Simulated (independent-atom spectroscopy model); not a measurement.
## ErNi₂B₂C: ion backscattering

Material: ErNi₂B₂C, density 8.212 g/cm³ (from a DFT-relaxed cell). Calculated for a thin film: kinematic factor at the mean atomic weight, Rutherford cross section in the laboratory frame with L'Ecuyer screening, area = atoms × cross section. Energy loss, isotope splitting and nuclear resonances are left out, resolution is ideal, and atoms about as light as the ion give no peak.

Conditions: 2 MeV ⁷Li ions, scattering angle 120°.

```
energy (keV)  assignment  relative intensity  kinematic factor  cross section (b/sr)
         186           B                0.57            0.0929                0.0670
         259           C                0.49            0.1297                 0.114
        1395          Ni                33.9            0.6973                  3.97
        1763          Er               100.0            0.8817                  23.4
```

Question: How do the shares of the listed intensity compare with the atomic fractions?

Answer: Er: 74.1 % of the intensity, 16.7 % of the atoms; Ni: 25.1 % of the intensity, 33.3 % of the atoms; B: 0.4 % of the intensity, 33.3 % of the atoms; C: 0.4 % of the intensity, 16.7 % of the atoms. The Rutherford cross section grows roughly as Z².
